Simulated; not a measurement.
In PBEsol (plane waves, PAW), Ti2Pd in the MoSi2 or CaC2 type structure (I4/mmm) relaxes to a = 3.087 Å, c = 9.791 Å. Its formation energy from the elements is -0.46 eV/atom, with no fitted shifts.

Electronic character: metallic (no gap). Gap from PBEsol with spin–orbit coupling: none (metallic).

An equation-of-state fit gives a bulk modulus of 155 GPa. Bader charges are Pd -1.37, Ti +0.69 e.

The workflow started from an entry of the Crystallography Open Database (COD). Its standing as an ambient phase is unchecked. The PBEsol relaxation kept the symmetry of its start; whether a distortion lowers the energy is not shown. The run is not spin-polarised. Axis ratios of metals converge slowly with the k-mesh, so a and c are less sure than the volume. The references are the lowest solids computed at this level, not always the standard phases. Scalar-relativistic: spin–orbit coupling is off unless named, which matters more the heavier the elements.

Potentials: the later of the program's two PAW sets.
